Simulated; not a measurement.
Starting cell, Mg3Sb2 (A-La2O3 type, space group P-3m1):

```yaml
crystal:
  lattice:
    - [4.55062, 0.00000, 0.00000]
    - [-2.27531, 3.94095, 0.00000]
    - [0.00000, 0.00000, 7.18045]
  atoms:
    - { symbol: Sb, position: [0.33333, 0.66667, 0.22415] }
    - { symbol: Sb, position: [0.66667, 0.33333, 0.77585] }
    - { symbol: Mg, position: [0.00000, 0.00000, 0.00000] }
    - { symbol: Mg, position: [0.33333, 0.66667, 0.63260] }
    - { symbol: Mg, position: [0.66667, 0.33333, 0.36740] }
```

In this cell atom 1 (Sb, nearest neighbour Mg at 2.821 Å; its periodic images, 4.6 Å or more away, move with it) is moved by s along Cartesian [111], unit vector (0.577, 0.577, 0.577); all other atoms and the cell stay fixed.

Computed with PBEsol (plane waves to 420 eV, PAW, scalar-relativistic). k mesh 10×10×6 (Γ-centred), Fermi-Dirac smearing 0.05 eV. The energy includes the smearing's −TS. F∥ is the force on the atom along that direction. Mg3Sb2 was relaxed with its symmetry unable to fall. Spin-orbit coupling is left out, though Sb is heavy. The PAW data are the program's earlier set. ΔE is measured from the undisplaced structure.

```json
[
 {"s (Å)": "-0.280", "ΔE (meV/cell)": "___", "F∥ (eV/Å)": "1.137"},
 {"s (Å)": "-0.224", "ΔE (meV/cell)": "104.8", "F∥ (eV/Å)": "0.919"},
 {"s (Å)": "-0.168", "ΔE (meV/cell)": "___", "F∥ (eV/Å)": "0.698"},
 {"s (Å)": "-0.112", "ΔE (meV/cell)": "26.7", "F∥ (eV/Å)": "0.472"},
 {"s (Å)": "-0.056", "ΔE (meV/cell)": "6.7", "F∥ (eV/Å)": "0.239"},
 {"s (Å)": "0.000", "ΔE (meV/cell)": "0.0", "F∥ (eV/Å)": "0.000"},
 {"s (Å)": "0.056", "ΔE (meV/cell)": "6.9", "F∥ (eV/Å)": "-0.248"},
 {"s (Å)": "0.112", "ΔE (meV/cell)": "27.9", "F∥ (eV/Å)": "-0.503"},
 {"s (Å)": "0.168", "ΔE (meV/cell)": "63.4", "F∥ (eV/Å)": "-0.767"},
 {"s (Å)": "0.224", "ΔE (meV/cell)": "___", "F∥ (eV/Å)": "-1.039"},
 {"s (Å)": "0.280", "ΔE (meV/cell)": "180.0", "F∥ (eV/Å)": "-1.319"}
]
```

Task: Fill in the missing entries.

Result: 
- -0.280, ΔE (meV/cell): 162.4
- -0.168, ΔE (meV/cell): 59.5
- 0.224, ΔE (meV/cell): 114.0

(A displaced cell: forces are minus the slopes of the energy, force constants its curvatures, and phonons follow from these.)
